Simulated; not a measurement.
According to DFT-r²SCAN with PAW potentials, K₂Sn₂O₃ in the cubic phase (I2_13; K on 8a, Sn on 8a, O on 12b) relaxes to a = 8.361 Å. Sn has 3 nearest neighbours from 2.06 Å (trigonal pyramidal). Against the elements it lies at -1.57 eV/atom, with no fitted shifts.

The Kohn–Sham gap is 1.50 eV (indirect). The valence maximum lies at H and the conduction minimum on the Γ–H line, 84 % of the way from Γ (6 equivalent valleys). HSE06 on the same cell gives 1.85 eV. Gap from r²SCAN with spin–orbit coupling: 1.39 eV. The electron mass is 0.48, 0.54, 1.8 mₑ (principal values). The hole mass is 0.25 mₑ (isotropic).

The bulk modulus is 26.2 GPa. Bader charges are K +0.82, Sn +1.25, O -1.38 e.

The first step of the workflow began from a Materials Project structure, measured or hypothetical; the Crystallography Open Database copy checked does not list it. COD files the formula under space group No. 166, so this cell is another polymorph or a model. Its standing as an ambient phase is unchecked. The r²SCAN relaxation kept the symmetry of its start; its stability against distortions is not shown here. The references are the lowest solids computed at this level, not always the standard phases (solids in place of the gases). Scalar-relativistic: spin–orbit coupling is off unless named, which matters more the heavier the elements.

Potentials: the later of the program's two PAW sets.
